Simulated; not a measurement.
Problem. Name crystals whose computed values (DFT-LDA with PAW potentials) fall in these windows: highest Γ mode, no LO–TO term (cm⁻¹) 74 to 110; Θ_D (K) 170 to 230; B₀ by P(V) fit (GPa) 56 to 70.

Solution. 

```csv
crystal,"highest Γ mode, no LO–TO term (cm⁻¹)",Θ_D (K),B₀ by P(V) fit (GPa)
"CdTe, nearly rock salt",92,203,62.2
"SnSb, rock salt",85,220,63.2
"CdTe, rock salt",93,203,62.3
```
Others may fit too.

Not the usual ambient phase: CdTe, nearly rock salt; CdTe, rock salt. Standing as an ambient phase not checked: SnSb, rock salt. All cells were relaxed under the symmetry of their starts (and spin orders); stability against distortions was not tested throughout. Scalar-relativistic: spin–orbit coupling is off unless named, which matters more the heavier the elements.

Potentials: the later of the program's two PAW sets.
